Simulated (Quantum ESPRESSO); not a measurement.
Field gradients of LiBH4 from the PAW reconstruction of the field gradient on a scalar-relativistic PBE ground state (a modified build of Quantum ESPRESSO, JTH datasets). The input of pw.x:

```
&CONTROL
  calculation = 'scf'
  prefix = 'x'
  pseudo_dir = './pseudo'
  outdir = './out'
  tprnfor = .true.
/
&SYSTEM
  ibrav = 0
  nat = 12
  ntyp = 3
  ecutwfc = 60
  ecutrho = 240
  occupations = 'fixed'
  nbnd = 14
/
&ELECTRONS
  conv_thr = 1e-11
/
ATOMIC_SPECIES
Li 6.940 Li.GGA_PBE-JTH.UPF
B 10.810 B.GGA_PBE-JTH.UPF
H 1.008 H.GGA_PBE-JTH.UPF
CELL_PARAMETERS angstrom
    6.331218300000     0.000000000000     0.000000000000
    0.000000000000     2.787686550000     2.845284900000
    0.000000000000    -2.787686550000     2.845284900000
ATOMIC_POSITIONS crystal
Li     0.500000000000    -0.010841895000    -0.010841895000
Li     0.000000000000    -0.010841895000    -0.010841895000
B      0.750000000000     0.516766607900     0.986947450400
B      0.250000000000     0.986947450400     0.516766607900
H      0.593060337500     0.530660032000     0.165814289300
H      0.406939662500     0.165814289300     0.530660032000
H      0.906939662500     0.530660032000     0.165814289300
H      0.093060337500     0.165814289300     0.530660032000
H      0.750000000000     0.737482873200     0.769112509400
H      0.250000000000     0.769112509400     0.737482873200
H      0.750000000000     0.258008297700     0.828037408700
H      0.250000000000     0.828037408700     0.258008297700
K_POINTS automatic
4 6 6 0 0 0
```
The cell was made here from a computed Materials Project entry: strained by +2 % along the third axis of the standard frame and by -1 % across it, atoms relaxed (PBE without dispersion, pw.x of Quantum ESPRESSO, symmetry kept). The parent is LiBH4 in Ama2; whether this form has been observed was not checked. Stability against distortions was not tested.

Vzz is the sum of three terms, each taken along its main axis: the smooth valence density, the ions (nucleus and frozen core) with the augmentation charges of all other spheres, and the all-electron minus smooth density in the atom's own sphere. The split hangs on the datasets.  Cores are frozen. Against all-electron runs on small test molecules, this scheme's |Vzz| missed by +19 % on B, −3 to +1 % on H. Where η passes 0.9 the sign of Vzz means little.

```json
[
 {"site": "H1 (atoms 5, 6, 7, 8)", "smooth valence density": "-0.312", "ions and other spheres": "0.486", "own sphere": "(withheld)", "Vzz (a.u.)": "(withheld)"},
 {"site": "H2 (atoms 9, 10)", "smooth valence density": "-0.284", "ions and other spheres": "0.461", "own sphere": "(withheld)", "Vzz (a.u.)": "(withheld)"},
 {"site": "H3 (atoms 11, 12)", "smooth valence density": "-0.315", "ions and other spheres": "0.496", "own sphere": "(withheld)", "Vzz (a.u.)": "(withheld)"}
]
```

### Question
What belongs in the gaps?

### Answer

- H1 (atoms 5, 6, 7, 8), own sphere: -0.001
- H1 (atoms 5, 6, 7, 8), Vzz (a.u.): 0.174
- H2 (atoms 9, 10), own sphere: -0.001
- H2 (atoms 9, 10), Vzz (a.u.): 0.176
- H3 (atoms 11, 12), own sphere: -0.001
- H3 (atoms 11, 12), Vzz (a.u.): 0.181
